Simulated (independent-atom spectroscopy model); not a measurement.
Simulated characterisation of Yb₄Cl₆O

Density 6.451 g/cm³ (from a DFT-relaxed cell); formula mass 921 g/mol; mass fractions Yb 75.2 %, Cl 23.1 %, O 1.7 %.

**Photon attenuation.** Mixture-rule values, computed from tabulated elemental coefficients (Elam et al. 2002): photoabsorption, coherent and incoherent scattering.

```tsv
hν (keV)	μ/ρ (cm²/g)	half-value layer (mm)	photo (%)	coherent (%)	incoherent (%)
2.1	2648	0.000406	99.7	0.3	0.0
5	445.5	0.00241	98.7	1.3	0.0
5.41	364.6	0.00295	98.5	1.5	0.0
15	93.80	0.0115	97.7	2.2	0.1
20	44.10	0.0244	96.4	3.4	0.2
30	15.09	0.0712	93.5	5.8	0.7
50	3.941	0.273	86.9	10.2	2.8
200	0.5471	1.96	75.1	6.8	18.0
356	0.1832	5.86	48.0	7.0	45.0
525	0.1107	9.71	30.1	5.5	64.4
```

**Photoelectron survey.** Peak areas are calculated for a homogeneous solid (computed cross sections, dipole angular factors, TPP-2M paths, tabulated binding energies of the elements, no chemical shifts). The TPP-2M gap parameter is set to 0, which shortens the paths if the solid is an insulator. Listed are full shells bound by more than 14 eV, with kinetic energy above 150 eV and area above 1 % of the strongest (a doublet is listed only if both partners pass the cuts on binding and kinetic energy, and then whole if its stronger partner passes 1 %); Auger lines and the 2s levels of N, O and F are left out, and shallow levels are bands in real solids.

Conditions: photon energy 1253.6 eV, 60° between source and analyser.

| binding energy (eV) | assignment | relative intensity |
| --- | --- | --- |
| 18.0 | Cl 3s | 4.1 |
| 24.1 | Yb 5p3/2 | 7.9 |
| 30.3 | Yb 5p1/2 | 3.6 |
| 52.0 | Yb 5s | 4.1 |
| 182.4 | Yb 4d5/2 | 100.0 |
| 191.2 | Yb 4d3/2 | 68.1 |
| 200.0 | Cl 2p3/2 | 33.3 |
| 202.0 | Cl 2p1/2 | 17.0 |
| 270.0 | Cl 2s | 31.9 |
| 339.7 | Yb 4p3/2 | 48.4 |
| 388.7 | Yb 4p1/2 | 19.2 |
| 480.5 | Yb 4s | 16.1 |
| 532.0 | O 1s | 8.0 |

**X-ray fluorescence.** Simulated primary fluorescence of a thick homogeneous sample (Sherman equation, xraylib cascade cross sections); no secondary enhancement or detector response. Only a fixed set of main lines is modelled (Kα, Kβ; from Sc Lℓ, Lη, Lα, Lβ1-4,6,15, Lγ1-3; from Gd Mα and Mβ, which are rough), and Siegbahn partners within 80 eV are merged at their weighted mean. Lines under 1 keV or 0.3 % are left out.

Conditions: 20.216 keV photons, incidence 30°, take-off 60° from the surface.

| energy (keV) | assignment | relative intensity | depth (μm) |
| --- | --- | --- | --- |
| 1.522 | Yb Mα1,2 | 3.1 | 1.0 |
| 1.570 | Yb Mβ | 0.38 | 0.45 |
| 2.622 | Cl Kα1,2 | 0.59 | 0.74 |
| 6.545 | Yb Lℓ | 3.5 | 4.5 |
| 7.411 | Yb Lα1,2 | 100.0 | 5.7 |
| 7.580 | Yb Lη | 1.7 | 5.9 |
| 8.313 | Yb Lβ4 | 15.3 | 6.9 |
| 8.402 | Yb Lβ1 | 75.9 | 7.0 |
| 8.456 | Yb Lβ6 | 1.3 | 7.1 |
| 8.537 | Yb Lβ3 | 21.2 | 7.2 |
| 8.757 | Yb Lβ2,15 | 22.4 | 7.5 |
| 9.780 | Yb Lγ1 | 10.1 | 5.2 |
| 10.121 | Yb Lγ2,3 | 5.7 | 4.5 |

The depth is the 1/e sampling depth of each line in this geometry.
